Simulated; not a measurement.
TeSe in space group P1 (No. 1; Pearson symbol aP6), PBE in a plane-wave PAW code, all energies at zero smearing, with the estimated change up to a 700 eV cutoff added, with one set of potentials and settings (totals compare only within such a set). Cell of 6 atoms (3 Te, 3 Se): -37347.496 eV.

```csv
element,reference phase,E (eV/atom)
Te,"P3_221, 3 atoms in the cell",-6980.0553
Se,"P3_121, 3 atoms in the cell",-5469.0896
```

Formation energy per atom, worked out: (-37347.496 − 3×(-6980.0553) − 3×(-5469.0896))/6 = -0.010 eV/atom (-1 kJ per mol of atoms), at 0 K, without zero-point energy or fitted corrections.

The workflow started from a Materials Project entry (that database holds measured and hypothetical structures alike); the Crystallography Open Database copy checked does not list it. Whether it is the stable phase at ambient conditions was not checked. Symmetry was held in the PBE relaxation; whether a distortion lowers the energy is not shown. A crystal of weakly bound chains computed without a dispersion correction: the cell and the soft elastic constants depend strongly on that. The references are the lowest solids computed at this level, not always the standard phases. Spin–orbit coupling is left out wherever it is not named.

Potentials: the earlier of the program's two PAW sets.
